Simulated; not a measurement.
# BP and its competing phases

Method: DFT PBE, scalar-relativistic, plane waves, PAW. Settings: cutoff 420 eV, Γ-centred meshes spaced at most about 0.3 Å⁻¹ (2π included), Gaussian smearing. No spin polarisation.

The zero of energy is the elements' standard structures at the same level; no fitted shifts are applied. The references include black phosphorus.

All energies are static (0 K, no zero-point motion). The reference form of P is held partly by dispersion forces, which this level lacks.

The competitors are the elements and 2 reference phases of this chemical system (from databases or known types: B6P, BP), relaxed at the same level; other known phases may be missing.

The candidate was reached from: 4-connected net, two elements alternating.

Space group I4cm (No. 108). a = 6.307 Å, b = 6.307 Å, c = 5.324 Å, α = 90.00°, β = 90.00°, γ = 90.00°
```
atom  site  symmetry       x       y       z
   B    8c       ..m  0.8528  0.3528  0.1861
   P    8c       ..m  0.1492  0.3508  0.3139
```

Task: Where does it stand against these competitors?

Result: Not the lowest form: another structure of the same formula lies lower. Its formation energy is -0.238 eV/atom. The lowest competing phase at this composition is this:

| phase | space group | source | share of atoms | ΔE_f (eV/atom) |
| --- | --- | --- | --- | --- |
| BP | F-43m (No. 216) | Materials Project | 1.0000 | -0.429 |

The candidate lies 191 meV/atom above this phase. The candidate matches no cell in the subsets of the Crystallography Open Database and the Materials Project at hand. It is metastable at best. Whether it is a true minimum wasn't tested by phonons.
